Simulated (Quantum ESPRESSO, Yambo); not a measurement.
Quasiparticle gap of CuI monolayer

```xyz
4
Lattice="4.0652 0.0000 0.0000 -2.0326 3.5205 0.0000 0.0000 0.0000 16.8000" Properties=species:S:1:pos:R:3 pbc="T T T"
Cu     2.0326     1.1735     0.6730
Cu     0.0000     0.0000    -0.6730
I      0.0000     0.0000     1.8860
I      2.0326     1.1735    -1.8860
```

The layer was cut from Materials Project entry mp-570136 and relaxed with PBEsol in a cell 16.8 Å high, with the Coulomb interaction truncated along z.

Starting point: PBEsol (Quantum ESPRESSO, PseudoDojo norm-conserving, 92 Ry, without SOC). G0W0 in Yambo: 6×6×1 Γ-centred k mesh, bands 9 to 130 and a 6 Ry block in the screening, 130 bands in G with the Bruneval-Gonze terminator, plasmon pole fitted at 27.2 eV, slab-truncated Coulomb interaction, stochastic integration of W near q = 0.

| Quantity | Value |
|---|---|
| PBEsol gap along the band path | 2.13 eV |
| PBEsol gap between the mesh's edge points (Γ → Γ) | 2.13 eV |
| G0W0 gap between the same points | 3.86 eV |

```tsv
k point	band	E PBEsol (eV)	E QP (eV)	shift (eV)	Z
Γ	VB	0.00	-0.88	-0.88	0.76
Γ	CB	2.13	2.98	0.85	0.81
M	VB	-0.24	-1.16	-0.92	0.74
M	CB	2.87	3.81	0.94	0.80
K	VB	-0.63	-1.59	-0.96	0.72
K	CB	3.39	4.13	0.74	0.80
```

Energies count from the PBEsol valence-band maximum.

Nearest settings tried, and what they do to the gap: 67 bands in W: +82 meV; 5 Ry block (329 vectors against 379): +14 meV; 3×3×1 mesh: -222 meV. Not varied: bands in G, cell height. So the settings aren't converged at that level.

Without spin-orbit coupling, band edges of such heavy elements can be off by tenths of an eV. The filled Cu 3d shell has no Hubbard U; semilocal functionals place it too high.

This is a model layer cut from the bulk structure; whether it is stable on its own was not checked.
